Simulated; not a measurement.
SrO:
```
CELL_PARAMETERS angstrom
      4.17137     0.00000     0.00000
     -2.08568     3.61251     0.00000
      0.00000     0.00000    31.00000
ATOMIC_POSITIONS crystal
  Sr 0.33333 0.66667 0.45824
  O  0.66667 0.33333 0.46213
  O  0.33333 0.66667 0.53787
  Sr 0.66667 0.33333 0.54176
```
Free-standing layer in the xy plane with vacuum along z and no interaction between images.

Relaxed with PBE.

Problem. All from PBE in a plane-wave PAW code, unless another level is named. Give the gap with spin–orbit coupling.

Solution. 1.98 eV.

Problem. What about the band gap?

Solution. 1.99 eV (indirect).

Problem. Predict the electron affinity (Kohn–Sham).

Solution. 1.31 eV.

Problem. And the electron effective mass with spin–orbit coupling, in the valley at Γ?

Solution. 0.73 mₑ.

Problem. Next, the hole effective mass, in the valley at K?

Solution. 1.9 mₑ.

Space group P-3m1. The layer was typed in or built on a layer type; whether it exists free-standing was not checked. The PBE relaxation kept the symmetry of its start; whether a distortion lowers the energy is not shown. Spin–orbit coupling is left out wherever it is not named.

Potentials: the later of the program's two PAW sets.
